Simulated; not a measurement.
Te2Mo (P6_3/mmc), relaxed with PBE (plane waves, PAW): a = b = 3.5565 Å, c = 15.3439 Å, α = β = 90.00°, γ = 120.00°.

- gap (eV) = 0.97
- ΔH_f (eV/atom) = -0.27
- electron conductivity mass (mₑ) = 0.59

Question: The same phase is relaxed and computed with r²SCAN+D4 in the same code. What are the cell and these values now?

Answer: a = 3.546 Å, b = 3.546 Å, c = 14.256 Å, α = 90.00°, β = 90.00°, γ = 120.00°.

gap (eV): 0.91
ΔH_f (eV/atom): -0.31
electron conductivity mass (mₑ): 0.53

Weakly bound layers, chains or molecules computed without a dispersion correction, so cells and soft constants are ill determined: Te2Mo, P6_3/mmc (Mo on 2c, Te on 4f) with PBE. All cells were relaxed under the symmetry of their starts (and spin orders); stability against distortions was not tested throughout. Rows with no word on spin ran without spin polarisation. Scalar-relativistic: spin–orbit coupling is off unless named, which matters more the heavier the elements.

Potentials: the later of the program's two PAW sets.

The program is a plane-wave DFT code.

Formation energies count from the lowest solids of the elements computed at the same level, not from gases.
